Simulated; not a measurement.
**SiGe: one structure**

Space group Pmma (No. 51); a = 3.9250 Å, b = 3.9224 Å, c = 11.0821 Å, α = β = γ = 90.00°

| atom | site | symmetry | x | y | z |
|---|---|---|---|---|---|
| Si | 2e | mm2 | 0.2500 | 0.0000 | 0.3197 |
| Si | 2f | mm2 | 0.2500 | 0.5000 | 0.4397 |
| Ge | 2e | mm2 | 0.7500 | 0.0000 | 0.1951 |
| Ge | 2f | mm2 | 0.7500 | 0.5000 | 0.0648 |

Question: Which lines does a powder of this crystal give with Cu Kα radiation (λ = 1.54184 Å)?

Answer: Simulated powder pattern, Cu Kα, λ = 1.54184 Å (kinematic, ideal powder, no thermal factors, no anomalous dispersion; the 30 strongest lines at most, above 1 %, up to 2θ = 90°):

| 2θ (°) | d (Å) | I/Imax (%) | hkl |
|---|---|---|---|
| 7.98 | 11.082 | 99 | (001) |
| 24.05 | 3.700 | 25 | (101) |
| 24.07 | 3.698 | 5.3 | (011) |
| 27.86 | 3.203 | 94 | (102) |
| 27.87 | 3.201 | 100 | (012) |
| 33.29 | 2.691 | 3.7 | (111) |
| 33.32 | 2.689 | 7.1 | (013) |
| 40.67 | 2.218 | 19 | (113) |
| 46.26 | 1.963 | 24 | (200) |
| 46.29 | 1.961 | 24 | (020) |
| 46.31 | 1.960 | 92 | (114) |
| 47.02 | 1.932 | 3.4 | (201) |
| 47.06 | 1.931 | 3.4 | (021) |
| 47.10 | 1.930 | 6.1 | (015) |
| 52.83 | 1.733 | 6.3 | (121) |
| 54.87 | 1.673 | 29 | (212) |
| 54.89 | 1.673 | 27 | (122) |
| 54.94 | 1.671 | 15 | (106) |
| 54.95 | 1.671 | 12 | (016) |
| 67.52 | 1.387 | 15 | (220) |
| 67.63 | 1.385 | 6.8 | (008) |
| 68.15 | 1.376 | 3.9 | (215) |
| 74.52 | 1.273 | 5.4 | (302) |
| 74.58 | 1.273 | 5.7 | (032) |
| 74.59 | 1.272 | 9.7 | (216) |
| 74.61 | 1.272 | 12 | (126) |
| 85.79 | 1.133 | 15 | (314) |
| 85.83 | 1.132 | 15 | (134) |
| 85.87 | 1.132 | 7.1 | (208) |
| 85.90 | 1.131 | 7.1 | (028) |

Relaxed structure: PBEsol, not spin-polarised, no dispersion term. This is a model phase: the elements were set into a structure type, and it need not exist. Analysis: spglib and pymatgen, 0.01 Å.
